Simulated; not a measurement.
**Si2BiTe2: balancing the decomposition**

Level of theory: DFT PBE, scalar-relativistic, plane waves, PAW. All cells share a 420 eV cutoff and Γ-centred k meshes spaced at most about 0.3 Å⁻¹ (about 0.25 or finer for metals, 2π included). No spin polarisation.

Energies over the elements count from the elements' standard structures at the same level, with no fitted energy shifts.

Temperature and zero-point effects are left out. Weakly bound directions are ill-defined at this level, which has no dispersion term (Bi2Te3 R-3m). Spin–orbit coupling, which can matter for Bi and Te, is left out. In Si2BiTe2 I4/mmm an odd number of electrons in the primitive cell allows no gap without spin; a larger cell or a magnetic state could open one. The reference form of Te is held partly by dispersion forces, which this level lacks.

A trial structure of Si2BiTe2 (reached from: random cell; relaxed: space group I4/mmm (No. 139), a = 6.057 Å, c = 8.356 Å) has a formation energy of 0.473 eV/atom. It holds Si–Si pairs (shortest 2.26 Å). At its composition the lowest mixture among the elements and 8 reference phases computed alike (others may be missing) consists of these:

```
        phase   source  ΔE_f (eV/atom)
   Si (solid)  element          -0.001
   Te (solid)  element           0.000
Bi2Te3 (R-3m)      COD          -0.241
```

The lowest database cell of Si (-0.001) lies slightly below the reference, hence the non-zero entry.

Problem. Write the balanced decomposition and find its energy per atom, per formula unit and per mole of formula units.

Solution. Balancing Si, Bi and Te gives 2 Si2BiTe2 → 4 Si + Te + Bi2Te3. The left side holds 10 atoms, and the products take 4/10 (Si), 1/10 (Te) and 5/10 (Bi2Te3) of them. The mixture therefore lies at 4/10 × (-0.001) + 1/10 × (0.000) + 5/10 × (-0.241) = -0.121 eV/atom. The reaction energy is -0.121 − (0.473) = -0.594 eV/atom. Times 5 atoms that is -2.970 eV per Si2BiTe2, and times 96.485 it is -287 kJ per mole of Si2BiTe2. Decomposition is downhill, so the trial structure is unstable against this mixture.
